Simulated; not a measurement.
RaTe in the WC-type structure

The computed numbers are results of r²SCAN, scalar-relativistic (no spin polarisation) in a plane-wave PAW code at 600 eV, 6×6×6 k-mesh, Gaussian smearing of 0.05 eV; PAW files: the program's generated set soft_2.

```
Ra Te
1.0
     4.93880    0.00000    0.00000
    -2.46940    4.27713    0.00000
     0.00000    0.00000    4.52265
Ra Te
1 1
Direct
  0.00000 0.00000 0.00000
  0.66667 0.33333 0.50000
```

This is a trial structure: the heavier alkaline earths' oxides and chalcogenides take the rock-salt structure.

The cell has space group P-6m2 (read at 0.01 Å). In it the stress is -0.03, -0.03, 0.07, 0.00, 0.00, 0.00 GPa, so the shape isn't fully relaxed, and the largest force component 0.000 eV/Å. Each change below starts from this cell, without further relaxation. Stress is in GPa, positive in compression, in the order xx, yy, zz, yz, xz, xy; energies are counted from the cell above.

Q: One atom was moved along a Cartesian axis, and these forces appeared. Which atom, and about how far?
```
atom  Fx (eV/Å)     Fy      Fz
 Ra1      0.000  0.000  -0.159
 Te2      0.000  0.000   0.159
```

A: Atom 1 (Ra) is moved by 0.08 Å along z; the energy changes by 6.3 meV per cell. Moving the other atom the opposite way is the same thing.

Q: What stress follows from an engineering strain of -1 % in xz, atoms carried along?

A: -0.03, -0.03, 0.07, 0.00, 0.13, 0.00 GPa; the energy changes by 0.4 meV per cell.
The change of the stress over the strain gives a clamped-atom stiffness of about 13.4 GPa for this component.

Q: All atoms and the cell are disturbed at random:
```
CELL_PARAMETERS angstrom
4.96094 -0.03165 -0.03460
-2.50788 4.27850 0.00885
-0.03169 -0.00893 4.48907
ATOMIC_POSITIONS crystal
Ra 0.95817 0.98893 0.02161
Te 0.70850 0.34440 0.47839
```
Give the energy change, the stress and the forces.

A: 162.2 meV per cell; stress 0.36, 1.35, 1.84, -0.07, -0.71, -1.34 GPa. The gap on the mesh goes from 2.00 eV to 2.19 eV.
```
atom  Fx (eV/Å)      Fy      Fz
 Ra1      0.654   0.030  -0.458
 Te2     -0.655  -0.030   0.458
```

Kohn–Sham gaps of semilocal functionals lie under measured ones, often by a third or more. Scalar-relativistic only: spin–orbit splittings of the heavy atoms' levels are missing.

Run times: 4 timed runs behind this (r2SCAN single point; inputs of 2 atoms) took 15 to 50 s of wall time each, on 2 threads of Arm Neoverse V1. Launch command: `dft run input.yaml --threads 2 --pin off --max-ram 3072MiB --backend cpu --events-out ev --progress --plain --runs-dir out`. The hosts were shared, and the program was a development build.
